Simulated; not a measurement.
**Scan of one atom of the cell for FeCo (CsCl type)**

Relaxed FeCo (CsCl type):

```xyz
2
Lattice="2.8388 0.0000 0.0000 0.0000 2.8388 0.0000 0.0000 0.0000 2.8388" Properties=species:S:1:pos:R:3 pbc="T T T"
Fe     0.0000     0.0000     0.0000
Co     1.4194     1.4194     1.4194
```

Scan: atom 2 (Co, nearest neighbour Fe at 2.458 Å; its periodic images, 2.8 Å or more away, move with it) is displaced along Cartesian z, direction (0.000, 0.000, 1.000) in Cartesian axes, by s. The other atoms stay.

Method: r2SCAN (plane waves to 500 eV, PAW, scalar-relativistic). k mesh 13×13×13 (Γ-centred), Fermi-Dirac smearing 0.05 eV. Energies are smeared free energies. Stress and pressure are positive under compression. With partly filled bands, energies and forces of such displacements shift with the k mesh and the smearing. F∥ is the force on the atom along that direction. On this mesh the relaxed cell isn't quite at rest: it carries a pressure of 0.1 GPa (compression positive) at the zero of the scan. FeCo was relaxed with its symmetry unable to fall. Relaxed FeCo ends ferromagnetic. The PAW data are the program's earlier set. The magnetic order is the one the run started from; other orders were not tried. The zero of ΔE is the undisplaced structure.

| s (Å) | ΔE (meV/cell) | F∥ (eV/Å) | P (GPa) | moment (μB/cell) |
|---|---|---|---|---|
| -0.250 | 257 | 2.048 | 4.9 | 4.77 |
| -0.200 | 165 | 1.647 | 3.2 | 4.80 |
| -0.150 | 93 | 1.234 | 1.9 | 4.82 |
| -0.100 | 41 | 0.823 | 0.9 | 4.83 |
| -0.050 | 10 | 0.412 | 0.3 | 4.84 |
| 0.000 | 0 | 0.000 | 0.1 | 4.84 |
| 0.050 | 10 | -0.412 | 0.3 | 4.84 |
| 0.100 | 41 | -0.823 | 0.9 | 4.83 |
| 0.150 | 93 | -1.234 | 1.9 | 4.82 |
| 0.200 | 165 | -1.647 | 3.2 | 4.80 |
| 0.250 | 257 | -2.048 | 4.9 | 4.77 |

Summary:

| Property | Result |
|---|---|
| Energy at s = 0.250 Å | 257 meV/cell |
| Force along the line at s = -0.250 Å | 2.05 eV/Å |
| Symmetry of the curve | even: the same for both signs |
| Shape of the curve | a single well with its minimum at or next to zero displacement |
| Force constant k = d²E/ds² at s = 0 (finite differences) | 8.24 eV/Å² |
| Harmonic estimate at the end of the scan | ½ks² = 257 meV/cell against the computed 257 meV/cell, so the well is close to harmonic there |
| Zone-centre optical wavenumber from k | 280 cm⁻¹ |

The 11 points together took very roughly 15 core-minutes.

(For displaced atoms, the force is minus the slope of the energy, and its curvature is a force constant, which sets phonon frequencies.)
